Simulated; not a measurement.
**Hf$_{2}$NO$_{2}$ as a free-standing sheet: computed properties**

Hf2NO2:
```
CELL_PARAMETERS angstrom
      3.17739     0.00000     0.00000
     -1.58870     2.75170     0.00000
      0.00000     0.00000    36.00000
ATOMIC_POSITIONS crystal
  O  0.33333 0.66667 0.43364
  Hf 0.66667 0.33333 0.46105
  N  0.00000 0.00000 0.49528
  Hf 0.33333 0.66667 0.53782
  O  0.00000 0.00000 0.56636
```
The run is spin-polarised; directions of the spins, atom by atom: 0 0 0 ↑ 0.
Free-standing layer in the xy plane with vacuum along z and no interaction between images.

Method: r²SCAN+D4 in a plane-wave PAW code. Lattice and atoms are relaxed at this level; other levels are named.

Structure:

| Item | Value |
|---|---|
| In-plane lattice | a = 3.177 Å |
| Distance between the outermost nuclei | 4.78 Å |

Electronic structure:

| Quantity | Result |
|---|---|
| Electronic character | metallic |
| Work function | 5.46 from the upper, 4.52 eV from the lower vacuum level |
| Step of the vacuum level across the layer | 0.95 eV |

Magnetism:

| Item | Result |
|---|---|
| Magnetic order | ferromagnetic |
| Net moment | 0.14 μB per atom |

Charges:

| Item | Result |
|---|---|
| Bader charges | O -1.34 to -1.29, Hf +2.12 to +2.47, N -1.95 e |

Space group P3m1 (M2XT2 MXene (mixed sites)-type). The layer was typed in or built on a layer type; whether it exists free-standing was not checked. Symmetry was held in the r²SCAN+D4 relaxation; its stability against distortions is not shown here. The final state is ferromagnetic, the only order run, not a proven ground state. Other orbital occupations within this spin state were not tried. No Hubbard U is applied. Scalar-relativistic: spin–orbit coupling is off unless named, which matters more the heavier the elements.

Potentials: the later of the program's two PAW sets.
